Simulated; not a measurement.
**Heated and quenched cell Zn48O48**

PAW, plane waves. PBEsol relaxation at the Γ point alone; single points on the relaxed atoms at the Γ point alone. No spin–orbit coupling unless named.

Relaxed structure:

```
Zn O
1.0
     9.88357    0.00000    0.00000
     0.00000   11.41256    0.00000
     0.00000    0.00000   10.63762
Zn O
48 48
Direct
  0.18267 0.09909 0.25908
  0.17745 0.09510 0.77536
  0.01699 0.35516 0.16505
  0.94509 0.30090 0.68328
  0.67147 0.97553 0.28819
  0.47414 0.17877 0.64857
  0.51535 0.20601 0.30247
  0.38567 0.28874 0.86090
  0.27785 0.65853 0.17966
  0.15761 0.75333 0.40709
  0.98483 0.84872 0.22601
  0.99387 0.71853 0.90078
  0.85199 0.14370 0.19296
  0.90139 0.02983 0.72940
  0.70724 0.39666 0.23864
  0.66456 0.35888 0.71641
  0.44602 0.45095 0.13311
  0.47362 0.54163 0.71746
  0.36063 0.91641 0.27340
  0.00009 0.81727 0.63205
  0.61206 0.69895 0.25768
  0.02454 0.58336 0.66205
  0.52016 0.84433 0.05004
  0.69898 0.81378 0.79240
  0.08340 0.24037 0.43899
  0.93497 0.23530 0.93532
  0.27271 0.98039 0.55056
  0.39268 0.11220 0.04505
  0.22585 0.37712 0.63985
  0.19324 0.47431 0.90454
  0.83933 0.70368 0.41261
  0.93653 0.60676 0.17359
  0.73316 0.19866 0.47524
  0.66748 0.08982 0.90184
  0.47823 0.51863 0.40987
  0.63775 0.30756 0.98543
  0.48627 0.74974 0.51132
  0.32681 0.68138 0.93242
  0.98231 0.00470 0.48557
  0.18073 0.90995 0.03484
  0.95890 0.44358 0.43989
  0.93146 0.46487 0.89038
  0.72672 0.63713 0.62343
  0.69620 0.59228 0.96086
  0.27927 0.70654 0.68451
  0.40657 0.94209 0.82244
  0.62432 0.97073 0.56457
  0.81380 0.89002 0.02356
  0.03312 0.20694 0.24710
  0.99991 0.16473 0.78569
  0.37863 0.09903 0.22951
  0.29002 0.22141 0.71086
  0.06103 0.36050 0.99445
  0.34033 0.43868 0.77997
  0.80740 0.72298 0.23466
  0.13363 0.69981 0.57702
  0.71833 0.23136 0.28691
  0.90218 0.28665 0.51093
  0.51043 0.38257 0.30109
  0.65555 0.54341 0.76670
  0.33042 0.79615 0.06820
  0.63556 0.81165 0.62249
  0.16553 0.93505 0.21966
  0.09815 0.96168 0.66410
  0.64316 0.45977 0.06737
  0.88651 0.57647 0.52856
  0.44774 0.60833 0.25088
  0.88259 0.72970 0.74128
  0.54278 0.86166 0.23391
  0.57502 0.22371 0.82165
  0.83168 0.97287 0.18934
  0.78492 0.96249 0.85256
  0.15110 0.08308 0.44780
  0.25798 0.02793 0.92476
  0.15175 0.39261 0.47529
  0.05647 0.43586 0.73975
  0.59014 0.06534 0.41711
  0.51992 0.99756 0.96771
  0.59246 0.28848 0.57025
  0.43471 0.28197 0.03520
  0.10165 0.68087 0.25062
  0.15618 0.64271 0.83624
  0.96792 0.84035 0.43208
  0.00184 0.83942 0.02516
  0.81333 0.04650 0.56711
  0.77917 0.18605 0.02521
  0.89926 0.45427 0.26067
  0.81592 0.34691 0.82461
  0.40192 0.59549 0.56207
  0.30784 0.53923 0.03887
  0.33032 0.84412 0.44477
  0.40715 0.77045 0.79545
  0.63789 0.64971 0.44217
  0.89615 0.59288 0.99391
  0.43799 0.01051 0.65242
  0.67148 0.76369 0.96719
```

**Question.** What are the mean bond lengths by pair (pairs within 1.2 times the sum of covalent radii, less contacts 15 % beyond the pair's median; cation–cation pairs of compounds aside; long ionic contacts are cut short by that bound)?

**Answer.** O–Zn 2.004 ± 0.085 Å (standard deviation, 191 bonds).

**Question.** What gap lies between the top filled and the lowest empty level in the single points?

**Answer.** HSE06 2.15 eV (55 s on NVIDIA H100).
